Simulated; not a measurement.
# GdO (CsCl-type structure)

Computed with an electronic-structure code (plane waves, PAW, 420 eV cutoff): PBE+U (U_eff = 6 eV on Gd 4f), scalar-relativistic, collinear spin, 10×10×10 k-mesh, Gaussian smearing of 0.05 eV; PAW files: the program's generated set soft_2.

```
CELL_PARAMETERS angstrom
3.03252 0.00000 0.00000
0.00000 3.03252 0.00000
0.00000 0.00000 3.03252
ATOMIC_POSITIONS crystal
Gd 0.00000 0.00000 0.00000
O 0.50000 0.50000 0.50000
```

The start was a prototype's sites filled with these elements. The Crystallography Open Database lists the compound in space group F-43m, so this is a trial structure.

Magnetic state: ferromagnetic, site spin moments Gd 7.18 μB.

The cell has space group Pm-3m (read at 0.01 Å). In it the stress is -0.03, -0.03, -0.03, 0.00, 0.00, 0.00 GPa and the largest force component 0.000 eV/Å. Each change below starts from this cell, without further relaxation. Stress is in GPa, positive in compression, in the order xx, yy, zz, yz, xz, xy; energies are counted from the cell above and are free energies with the smearing's entropy, which match forces and stress in a metal.

Q: One atom was moved along a Cartesian axis, and these forces appeared. Which atom, and about how far?
```tsv
atom	Fx (eV/Å)	Fy	Fz
Gd1	0.202	0.000	0.000
O2	-0.202	0.000	0.000
```

A: Atom 2 (O) is moved by 0.08 Å along x; the energy changes by 8.1 meV per cell. Moving the other atom the opposite way is the same thing.

Q: A single strain component, atoms carried along, gave the stress 0.00, 0.00, -0.02, 0.00, 0.00, 0.23. Which component, and about how large?

A: An engineering strain of -1 % in xy; the energy changes by 0.2 meV per cell.

Q: All atoms and the cell are disturbed at random:
```
CELL_PARAMETERS angstrom
3.02304 0.03773 0.00056
0.03773 3.07683 0.01793
0.00056 0.01793 3.08157
ATOMIC_POSITIONS crystal
Gd 0.02719 0.99200 0.01586
O 0.47281 0.50800 0.48414
```
Give the energy change, the stress and the forces.

A: 62.7 meV per cell; stress 2.16, -3.04, -3.53, -0.81, 1.56, -1.20 GPa. Spin moments: Gd 7.10 μB.
```
atom  Fx (eV/Å)      Fy      Fz
 Gd1     -0.395   0.214  -0.255
  O2      0.395  -0.214   0.255
```

Scalar-relativistic only: spin–orbit splittings of the heavy atoms' levels are missing. The run wasn't fully tested for a lower electronic state. Site moments are of spin, integrated over atomic spheres.

Run times: 4 timed runs behind this (inputs of 2 atoms) needed 9.9 to 89 s of wall time each, on 2 threads of Arm Neoverse V2. Launch command: `dft run input.yaml --threads 2 --pin off --max-ram 2662MiB --backend cpu --events-out ev --progress --plain --runs-dir out`. The hosts were shared, and the program was a development build.
